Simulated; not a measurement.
# RaSn3 in the AuCu3-type structure

Method: PBE, scalar-relativistic; no spin polarisation; PAW, 600 eV, 8×8×8 k-mesh, Gaussian smearing of 0.05 eV. The datasets are the program's generated set soft_2.

```cif
data_structure
_symmetry_space_group_name_H-M 'Pm-3m'
_symmetry_Int_Tables_number 221
_cell_length_a 5.0845
_cell_length_b 5.0845
_cell_length_c 5.0845
_cell_angle_alpha 90.000
_cell_angle_beta 90.000
_cell_angle_gamma 90.000
_cell_volume 131.44
loop_
_atom_site_label
_atom_site_type_symbol
_atom_site_symmetry_multiplicity
_atom_site_Wyckoff_symbol
_atom_site_fract_x
_atom_site_fract_y
_atom_site_fract_z
_atom_site_occupancy
Ra1 Ra 1 a 0.00000 0.00000 0.00000 1
Sn1 Sn 3 c 0.00000 0.50000 0.50000 1
```

The start was a prototype's sites filled with these elements, not a measured cell.

The cell above was scaled in volume, its shape and atoms being fixed by the lattice's symmetry. Energies are counted from the cell above.

```
V (Å³/atom)  ΔE (meV/atom)  P from the stress (GPa)
     31.054          12.98                     2.38
     31.547           6.77                     1.67
     32.204           1.73                     0.81
     32.861           0.00                     0.04
     33.518           1.24                    -0.64
     34.175           5.14                    -1.26
     35.161          15.39                    -2.05
     36.147          30.02                    -2.71
```

**Question.** Do the energies and the pressures agree? Compare −ΔE/ΔV between neighbouring points (1 meV/Å³ = 0.1602 GPa) with the mean of their pressures.

**Answer.** 
| interval (Å³/atom) | −ΔE/ΔV (GPa) | mean P (GPa) |
| --- | --- | --- |
| 31.05 to 31.55 | 2.0 | 2.0 |
| 31.55 to 32.20 | 1.2 | 1.2 |
| 32.20 to 32.86 | 0.4 | 0.4 |
| 32.86 to 33.52 | -0.3 | -0.3 |
| 33.52 to 34.18 | -1.0 | -1.0 |
| 34.18 to 35.16 | -1.7 | -1.7 |
| 35.16 to 36.15 | -2.4 | -2.4 |
They differ by 0.01 GPa at most.

**Question.** What do the two routes give for V0, B0 and B0′?

**Answer.** A third-order Birch–Murnaghan fit of the energies: V0 = 32.90 Å³/atom, B0 = 36 GPa, B0′ = 4.8. A polynomial of P in ln V, with B = −dP/d ln V at P = 0: V0 = 32.90 Å³/atom, B0 = 36 GPa, B0′ = 4.7.

B0·V0 = 36.0 GPa × 32.90 Å³ = 7.39 eV/atom sets the scale: near the minimum ΔE ≈ ½ B0 V0 x², with x = V/V0 − 1, and a pressure of 0.4 GPa squeezes the volume by about 1 %. At the ends of the curve: x = −5.6 % predicts 11.6 meV/atom and the run gives 13.0; x = +9.9 % predicts 36.0 meV/atom and the run gives 30.0. The curve is steeper than the parabola on the compressed side and flatter on the expanded side: the bulk modulus rises with pressure.

These numbers lack spin–orbit coupling. The run is a metal.

Time and hardware: 8 of the runs behind this (PBE single point; inputs of 4 atoms) took 27 s to 2 min of wall time each (median 28 s), on 2 threads (processor not recorded). The program was a development build.
